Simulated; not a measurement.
# How far is this Ti3B4 from the hull?

Level of theory: DFT PBE, scalar-relativistic, plane waves, PAW. All cells share a 420 eV cutoff and Γ-centred k meshes spaced at most about 0.3 Å⁻¹ (about 0.25 or finer for metals, 2π included). No spin polarisation.

Formation energies are uncorrected and refer to the elements' standard structures at the same level.

These are static total energies at zero pressure.

The competitors are the elements and 5 reference phases of this chemical system (from databases or known types: Ti2B, Ti3B, Ti3B4, TiB, TiB2), relaxed at the same level; other known phases may be missing.

The candidate was reached from: random cell.

```cif
data_structure
_symmetry_space_group_name_H-M 'P6/mmm'
_symmetry_Int_Tables_number 191
_cell_length_a 4.7546
_cell_length_b 4.7546
_cell_length_c 4.4369
_cell_angle_alpha 90.000
_cell_angle_beta 90.000
_cell_angle_gamma 120.000
_cell_volume 86.87
loop_
_atom_site_label
_atom_site_type_symbol
_atom_site_symmetry_multiplicity
_atom_site_Wyckoff_symbol
_atom_site_fract_x
_atom_site_fract_y
_atom_site_fract_z
_atom_site_occupancy
Ti1 Ti 3 g 0.50000 0.00000 0.50000 1
B1 B 3 f 0.50000 0.00000 0.00000 1
B2 B 1 a 0.00000 0.00000 0.00000 1
```

Problem. Where does it stand against these competitors?

Solution. Not the lowest form: another structure of the same formula lies lower. Its formation energy is 1.630 eV/atom. The lowest competing phase at this composition is this:

| phase | space group | source | share of atoms | ΔE_f (eV/atom) |
| --- | --- | --- | --- | --- |
| Ti3B4 | Immm (No. 71) | Materials Project | 1.0000 | -0.942 |

The candidate lies 2.57 eV/atom above this phase. The candidate matches no cell in the subsets of the Crystallography Open Database and the Materials Project at hand. The margin is far too high for a likely synthesis.
